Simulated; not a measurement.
YN (rock salt, space group No. 225) under volume change, HSE06 (plane waves, PAW), scaled uniformly.

```json
[
 {"V (Å³/atom)": "13.235", "E − E(relaxed) (meV/atom)": "74.5", "P (GPa)": "19.79"},
 {"V (Å³/atom)": "13.672", "E − E(relaxed) (meV/atom)": "31.3", "P (GPa)": "12.14"},
 {"V (Å³/atom)": "14.108", "E − E(relaxed) (meV/atom)": "?", "P (GPa)": "?"},
 {"V (Å³/atom)": "14.544", "E − E(relaxed) (meV/atom)": "0.0", "P (GPa)": "0.00"},
 {"V (Å³/atom)": "14.981", "E − E(relaxed) (meV/atom)": "?", "P (GPa)": "?"},
 {"V (Å³/atom)": "15.417", "E − E(relaxed) (meV/atom)": "25.4", "P (GPa)": "-8.88"},
 {"V (Å³/atom)": "15.853", "E − E(relaxed) (meV/atom)": "54.5", "P (GPa)": "-12.39"}
]
```

**Question.** Complete the blanks.

**Answer.** 
- 14.981, E − E(relaxed) (meV/atom): 6.7
- 14.981, P (GPa): -4.79
- 14.108, E − E(relaxed) (meV/atom): 7.4
- 14.108, P (GPa): 5.60

**Question.** What does a third-order Birch–Murnaghan fit give for V₀, B₀ and B′?

**Answer.** V₀ = 14.54 Å³/atom, B₀ = 172 GPa, B′ = 4.2.

Space group Fm-3m (rock salt). Symmetry was held in the HSE06 relaxation. The run is not spin-polarised.

Potentials: the later of the program's two PAW sets.
